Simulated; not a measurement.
A: hypothetical ZrS2 (fluorite), a = 6.256 Å, b = 6.256 Å, c = 6.256 Å, α = 90.00°, β = 90.00°, γ = 90.00°
B: CdSe (zinc blende), a = 6.134 Å, b = 6.134 Å, c = 6.134 Å, α = 90.00°, β = 90.00°, γ = 90.00°
C: NiO (rock salt), a = b = c = 4.1886 Å, α = β = γ = 90.00°
D: MgSe (rock salt), a = 5.4722 Å, b = 5.4722 Å, c = 5.4722 Å, α = 90.00°, β = 90.00°, γ = 90.00°
E: KMgH$_{3}$ (cubic perovskite), a = b = c = 3.992 Å, α = β = γ = 90.00°

Scan: energy against volume (even scaling of the relaxed cell, symmetry kept). One method and one kind of scan serve all of them; meshes and ranges differ. All were relaxed with their symmetry unable to fall. NiO is run spin-polarised and with no Hubbard U; the real compound is an antiferromagnetic insulator, a state that this run doesn't describe. Relaxed NiO ends ferromagnetic. ZrS2 is run without spin polarisation. ZrS2 was placed on the fluorite prototype; in this space group it isn't among the measured cells at hand, so it is a hypothetical phase, unless it forms under other conditions; the measured ambient cells at hand have space group No. 164. The magnetic order is the one the run started from; other orders were not tried. (This holds for the magnetic or f-shell members.)

Order them by bulk modulus (fitted) (highest first) at the level r2SCAN (plane waves to 500 eV, PAW, scalar-relativistic).

C (215 GPa), A (111 GPa), D (66.2 GPa), B (51.5 GPa), E (37.5 GPa)

(A scan under strain: stresses follow from slopes of the energy per volume, elastic moduli from its curvatures.)
